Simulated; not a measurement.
**LaZn: stiffness from a series of strains**

```xyz
2
Lattice="3.7500 0.0000 0.0000 0.0000 3.7500 0.0000 0.0000 0.0000 3.7500" Properties=species:S:1:pos:R:3 pbc="T T T"
La    1.8750    1.8750    1.8750
Zn    0.0000    0.0000    0.0000
```

Atoms are numbered in the order listed.

The cell comes from COD entry 9008827, which wasn't checked; take it as a given geometry.

Spin–orbit coupling is left out, though it moves levels of the heavy atoms by tenths of an eV or more.

Level of theory: DFT, LDA, all-electron LAPW, scalar-relativistic.

Numerical set-up: a Γ-centred 9×9×9 k mesh, Fermi–Dirac smearing of 0.05 eV, basis error target 1 meV/atom, no spin polarisation.

The strain is applied along the Cartesian axes of the cell as listed (the other components stay zero). Fractional coordinates are held (clamped ions).

σ is the change of stress from the unstrained cell, whose pressure is -4.02 GPa (positive in compression); in σ tension is positive, so slopes are stress–strain coefficients at that pressure. In a metal the k mesh adds noise.

Only quantities that a quadratic follows smoothly over the whole series are listed; rougher ones are left out.

```tsv
εxx = εyy	σzz (GPa)	σxx (GPa)
-0.0200	-1.44	-1.95
0.0000	0.00	0.00
0.0100	0.59	0.87
0.0200	1.10	1.67
```

Question: Fit the series and read off the stiffness at zero strain.

Answer: Least-squares fits y = p0 + p1 x + p2 x² to the rows give σzz (GPa): p1 = 63.5, p2 = -420; σxx (GPa): p1 = 90.5, p2 = -350. So 2 C12 = 63 GPa and C11 + C12 = 90 GPa.

Question: One run, at εxx = εyy = -0.0100, is withheld. Predict its row.

Answer: The fits give -0.68, -0.94; the run gave -0.67, -0.94.

Timing: 5 timed runs behind this (inputs of 2 atoms) took 11 to 22 s of wall time each (median 11 s), on one thread of Arm Neoverse V1 or Intel Xeon 6975P-C (Granite Rapids). Launch command: `dft run input.yaml --threads 1 --pin off --max-ram 3072MiB --backend cpu --events-out ev --progress --plain --runs-dir out`. The hosts were shared, and the program was a development build.
